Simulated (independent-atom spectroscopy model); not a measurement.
**Al₄Ni₁₂C: microprobe k-ratios**

Material: Al₄Ni₁₂C, density 7.231 g/cm³ (from a DFT-relaxed cell). Simulated microprobe data: single-scattering Monte Carlo (8000 tracks, Dirac elastic cross sections, Joy-Luo stopping), k-ratios against notional pure-element standards, absorption on the way out, no fluorescence or Coster-Kronig feeding. H to Be give no line. Absorption of lines under 1 keV comes from tables that are poor there, so their k-ratios are uncertain by tens of per cent; lines near an edge of the matrix are ill-defined too.

Beam 25 keV at normal incidence, take-off angle 40°.

| line | mass share (%) | k-ratio | k / mass fraction | escaping fraction | mean depth (nm) |
| --- | --- | --- | --- | --- | --- |
| Al Kα | 13.1 | 0.0370 | 0.28 | 0.20 | 580 |
| Ni Kα | 85.5 | 0.842 | 0.99 | 0.97 | 460 |
| C Kα | 1.5 | 0.00289 | 0.20 | 0.03 | 620 |

Run: 1.2 s of CPU time on 1 thread of Intel(R) Xeon(R) Processor @ 2.60GHz (shared host), peak memory 0.87 GiB. The time includes the standards where they had not yet been cached.
